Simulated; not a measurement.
The cell whose phonons are given is a generated cell of Pt: the first start was made by placing the elements on the sites of a structure type, and the end was not matched to a known phase here, so it may be hypothetical. Known forms of Pt include space group No. 225.

Phonons of a relaxed structure of Pt by density-functional perturbation theory (low response-accuracy setting, no LO–TO term) at Γ and zone-boundary points with q components 0 or ½ of the primitive reciprocal vectors. Level of theory: PBEsol (plane waves to 420 eV, PAW, scalar-relativistic). Γ-centred k-mesh 18×18×18, Fermi–Dirac smearing 0.05 eV. The values are rounded to 5 cm⁻¹; in metals and narrow-gap cells they move by 10 % and more with mesh and smearing.

```
CELL_PARAMETERS angstrom
     -1.67631     1.67631     1.35226
      1.67631    -1.67631     1.35226
      1.67631     1.67631    -1.35226
ATOMIC_POSITIONS crystal
  Pt 0.00000 0.00000 0.00000
```

Space group I4/mmm (No. 139), AFLOW prototype A_tI2_139_a (A_a).

```
q            wavenumbers (cm⁻¹; i marks imaginary)
-----------  -------------------------------------
Γ                                           0 (×3)
N (½, 0, 0)                          105, 130, 200
X (½, ½, 0)                            50, 95, 190
M (½, ½, ½)                          125, 180 (×2)
```

No instability shows at these points (nothing beyond 15i cm⁻¹, the threshold used here). Other wavevectors were not sampled, so this does not prove stability.

No spin polarisation in the result.
